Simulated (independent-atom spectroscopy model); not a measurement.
Model calculation of the specular X-ray reflectivity by Parratt recursion with Névot-Croce roughness and Henke factors; no beam divergence or background; θ is the grazing angle of incidence, not 2θ. Photon energy 8047.8 eV (λ = 1.5406 Å).

Problem. A film of AlAs lies on MgO (density 3.58 g/cm³, roughness 0.54 nm). What thickness, density and surface roughness give this curve?

```
θ (°)  log₁₀ R
 0.08    -0.01
 0.11    -0.01
 0.14    -0.02
 0.17    -0.02
  0.2    -0.03
 0.23    -0.05
 0.26    -0.15
 0.29    -0.66
 0.32    -1.37
 0.35    -1.47
 0.38    -1.58
 0.41    -1.99
 0.44    -2.17
 0.47    -2.13
  0.5    -2.32
 0.53    -2.67
 0.56    -2.74
 0.59    -2.69
 0.62    -2.85
 0.65    -3.18
 0.68    -3.27
 0.71    -3.18
 0.74    -3.29
 0.77    -3.60
  0.8    -3.78
 0.83    -3.66
 0.86    -3.68
 0.89    -3.96
 0.92    -4.27
 0.95    -4.16
 0.98    -4.08
 1.01    -4.28
 1.04    -4.69
 1.07    -4.71
  1.1    -4.52
 1.13    -4.59
 1.16    -4.98
 1.19    -5.31
 1.22    -5.02
 1.25    -4.94
 1.28    -5.22
 1.31    -5.82
 1.34    -5.63
 1.37    -5.36
  1.4    -5.47
 1.43    -6.03
 1.46    -6.45
 1.49    -5.87
 1.52    -5.78
 1.55    -6.14
```

Solution. The curve was made with thickness 32.4 nm, density 3.59 g/cm³ and roughness 0.98 nm. In a fit the fringe spacing fixes the thickness, the fringe contrast, and the critical angle where the film's is the higher one, the density, and the decay at high angle the roughness. Three successive clear minima on this grid, from 1.19° to 1.46°, give λ/(2Δsin θ) ≈ 33 nm without a refraction correction.
